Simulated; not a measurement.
# How much do the gradients of BaTiO3 depend on the method?

Cell: an entry of the Crystallography Open Database (COD), ions relaxed with PBE at fixed cell.

```xyz
5
Lattice="3.9998 0.0000 0.0000 0.0000 3.9998 0.0000 0.0000 0.0000 4.0180" Properties=species:S:1:pos:R:3 pbc="T T T"
Ba    0.0000    0.0000   -0.0119
Ti    1.9999    1.9999    1.9393
O     1.9999    1.9999    0.0895
O     1.9999    0.0000    2.0613
O     0.0000    1.9999    2.0613
```

Atom numbers follow the list; atoms alike are taken as one site, whose name carries the number of the first.

First run. Computed with an electronic-structure code: DFT, PBE, plane waves and PAW, scalar-relativistic, 420 eV cutoff, Γ-centred 8×8×8 k-points, Fermi–Dirac smearing 0.02 eV.

```
site  atom  V_zz (10²¹ V/m²)     η
  Ba     1             -0.69  0.00
  Ti     2             -0.10  0.00
  O3     3              1.59  0.00
  O4     4              2.80  0.05
```

Second run. The same atoms and settings, except that the functional is r2SCAN and the cutoff is 500 eV.

(1) What does the second run give?

Answers

(1) 

```json
{"site": "Ba", "atom": "1", "V_zz": "-0.71", "η": "0.00", "change of V_zz": "-0.02"}
{"site": "Ti", "atom": "2", "V_zz": "-0.064", "η": "0.00", "change of V_zz": "+0.04"}
{"site": "O3", "atom": "3", "V_zz": "1.98", "η": "0.00", "change of V_zz": "+0.39"}
{"site": "O4", "atom": "4", "V_zz": "3.16", "η": "0.03", "change of V_zz": "+0.36"}
```

The largest change of V_zz is on O3, from 1.59 to 1.98. In per cent, |V_zz| changes by +2 on Ba, +13 to +25 on O (all sites that start above 0.5).

Without spin–orbit coupling (the program notes it for Ba) the gradients can shift by some per cent, and by up to a factor of two, as the program warns.
For the first run: At this cell the principal stresses reach 5 GPa in size with PBE, which can matter for small gradients.

Cost: of two timed runs behind this (inputs of 5 atoms), the shorter needed 23 s of wall time and the longer 47 s, on one thread of Intel Xeon Platinum 8488C (Sapphire Rapids). Launch command: `dft run input.yaml --threads 1 --pin off --max-ram 3072MiB --backend cpu --events-out ev --progress --plain --runs-dir out`. The hosts were shared, so the times are rough. The program was a development build.
